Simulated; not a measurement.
Rigid (001) slab of Ru, space group P6_3/mmc (No. 194):

```
CELL_PARAMETERS angstrom
2.68952 0.00000 0.00000
-1.34476 2.32920 0.00000
0.00000 0.00000 23.37788
ATOMIC_POSITIONS crystal
Ru 0.66667 0.33333 0.36359
Ru 0.33333 0.66667 0.45453
Ru 0.66667 0.33333 0.54510
Ru 0.33333 0.66667 0.63300
```

Method: DFT PBEsol, scalar-relativistic, plane waves, PAW. Settings: cutoff 420 eV, Γ-centred mesh 12×12×1 on the computed 5-atom cell, Gaussian smearing of 0.10 eV; no spin polarisation. A dipole correction removes the field between periodic images along c.

An adatom of N is held over the places (i/3, j/3) of the 1×1 surface cell, counted from the highest atom (Ru), and only its height relaxes; one adatom per 6.3 Å². This grid misses the bridge places.

Heights over the highest slab atom in Å:

```csv
i,j=0,j=1,j=2
0,1.66,1.47,1.47
1,1.47,1.47,1.21
2,1.47,1.22,1.47
```

**Question.** Among these places, where is the adatom most and least stable, and how far apart in energy?

**Answer.** Lowest at (i, j) = (1, 2); highest at (0, 1), (0, 2), (1, 0), (1, 1), (2, 0), (2, 2), 1.52 eV above. All energies in eV:

| i | j=0 | j=1 | j=2 |
| --- | --- | --- | --- |
| 0 | 1.47 | 1.52 | 1.52 |
| 1 | 1.52 | 1.52 | 0.00 |
| 2 | 1.52 | 0.41 | 1.52 |

Spin polarisation was left out, and a magnetic state may lie lower.

Wall-clock times, where recorded: PBEsol cell relaxation (2 atoms), 26 s on 2 threads of Arm Neoverse N1; PBEsol relaxation (5 runs, 4 to 5 atoms), 33 s to 4.8 min each on one thread of AMD EPYC 7R13 (Zen 3). This isn't a like-for-like benchmark. The hosts were shared, so the times are rough. The program was a development build.
